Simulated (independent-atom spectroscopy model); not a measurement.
# X-ray reflectivity of CeO₂ / MgO

Simulated: specular X-ray reflectivity by Parratt recursion with Névot-Croce roughness and Henke factors; no beam divergence or background; θ is the grazing angle of incidence, not 2θ. Photon energy 8047.8 eV; layers from the top.

```
layer  density (g/cm³)  thickness (nm)  roughness of its top (nm)
 CeO₂              6.3            1.95                       0.54
  MgO             3.58       substrate                       0.27
```

(θ (°), log₁₀ R): (0.100, -0.03), (0.150, -0.05), (0.200, -0.07), (0.250, -0.10), (0.300, -0.79), (0.350, -1.25), (0.400, -1.54), (0.450, -1.76), (0.500, -1.94), (0.550, -2.09), (0.600, -2.22), (0.650, -2.34), (0.700, -2.46), (0.750, -2.56), (0.800, -2.66), (0.850, -2.76), (0.900, -2.85), (0.950, -2.95), (1.000, -3.04), (1.050, -3.13), (1.100, -3.22), (1.150, -3.31), (1.200, -3.41), (1.250, -3.50), (1.300, -3.60), (1.350, -3.70), (1.400, -3.80), (1.450, -3.90), (1.500, -4.00), (1.550, -4.11), (1.600, -4.23), (1.650, -4.34), (1.700, -4.47), (1.750, -4.60), (1.800, -4.73), (1.850, -4.87), (1.900, -5.02), (1.950, -5.19), (2.000, -5.36), (2.050, -5.56), (2.100, -5.77), (2.150, -6.01), (2.200, -6.30), (2.250, -6.65), (2.300, -7.09), (2.350, -7.48), (2.400, -7.36), (2.450, -7.05), (2.500, -6.82), (2.550, -6.66), (2.600, -6.55), (2.650, -6.47), (2.700, -6.42), (2.750, -6.39), (2.800, -6.37), (2.850, -6.36), (2.900, -6.36), (2.950, -6.37), (3.000, -6.39), (3.050, -6.42)

The reflectivity stays below one half from 0.3° on. Away from its ends the grid shows 1 minimum deeper than 0.02 in log₁₀ R, and log₁₀ R is -6.4 at 3.05°.
